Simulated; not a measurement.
Input and command of a plane-wave DFT calculation:

```yaml
crystal:
  lattice:
    - [4.7539768156, -0.0105439045, 0.1169779298]
    - [-0.0105439045, 4.6485334444, -0.1416822755]
    - [0.0778976398, -0.0943486936, 3.1768687053]
  atoms:
    - { symbol: Hf, position: [0.0121983219, 0.0008904871, -0.0108155449] }
    - { symbol: Hf, position: [0.5112226067, 0.516146197, 0.5866250272] }
    - { symbol: O, position: [0.189399611, 0.7887460659, 0.491839348] }
    - { symbol: O, position: [0.2938369266, 0.2918288337, -0.0102498659] }
    - { symbol: O, position: [0.6959796425, 0.6944358007, -0.0256616646] }
    - { symbol: O, position: [0.7973628913, 0.2079526156, 0.4682627002] }
basis:
  ecutwfc: 420
kpoints:
  mp_grid: { grid: [6, 6, 8] }
hamiltonian:
  xc: lda
scf:
  occupations: { method: gaussian, width: 0.05 }
output:
  forces: true
  stress: true
  eigenvalues: true
  write_density: true
  write_potential: true
  elf: true
  volumetric_format: npy
```

```bash
dft run input.yaml --threads 2 --pin off --max-ram 5120MiB --backend cpu --events-out ev --progress --plain --runs-dir out
```

Processor: Intel(R) Xeon(R) 6975P-C (Granite Rapids), 2 threads, on a host shared with other jobs.

Question: How long does it run, and how much memory does it take?

Answer: About 14 s on 2 threads of Intel(R) Xeon(R) 6975P-C (Granite Rapids) (shared host), peak memory 0.63 GiB. It solves 46 bands at 148 k points (the mesh reduced by symmetry) with about 1373 plane waves, in 8 SCF iterations.
